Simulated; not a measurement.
SrBi₃:
```
SrBi3
1.0
    5.07974     0.00000     0.00000
    0.00000     5.07974     0.00000
    0.00000     0.00000     5.07974
Sr Bi
1 3
Direct
  0.00000   0.00000   0.00000
  0.50000   0.50000   0.00000
  0.00000   0.50000   0.50000
  0.50000   0.00000   0.50000
```

Relaxed with PBE. Special points in fractions of this cell's reciprocal vectors: Γ (0.000, 0.000, 0.000); X (0.000, 0.500, 0.000); M (0.500, 0.500, 0.000); R (0.500, 0.500, 0.500).

List the band energies nearest the Fermi level at these points for DFT-PBE with PAW potentials.

In eV from the Fermi level; about four levels below and three above (degenerate sets whole), none deeper than 8.9 eV; points with the same levels are listed once.

```tsv
k	below	above
Γ	-3.24 -3.24 -3.24	0.47 0.47 0.47
X	-1.54 -0.93 -0.93 -0.48	1.76 1.76 3.03
M	-1.42 -1.42 -0.96 -0.96 -0.85	2.33 2.98 3.22
R	-4.81 -3.53 -3.53 -3.53	1.43 3.30 3.30 3.30
```

Space group Pm-3m (Cu3Au type). The first step of the workflow began from a Materials Project structure, measured or hypothetical; the Crystallography Open Database copy checked does not list it. With Sr and Bi taken as one species the cell has the higher symmetry Fm-3m, so it may be an ordered model of a mixed-site phase. Its standing as an ambient phase is unchecked. The cell was relaxed with PBE under the symmetry of its start; whether a distortion lowers the energy is not shown. Spin–orbit coupling is left out wherever it is not named.

Potentials: the later of the program's two PAW sets.
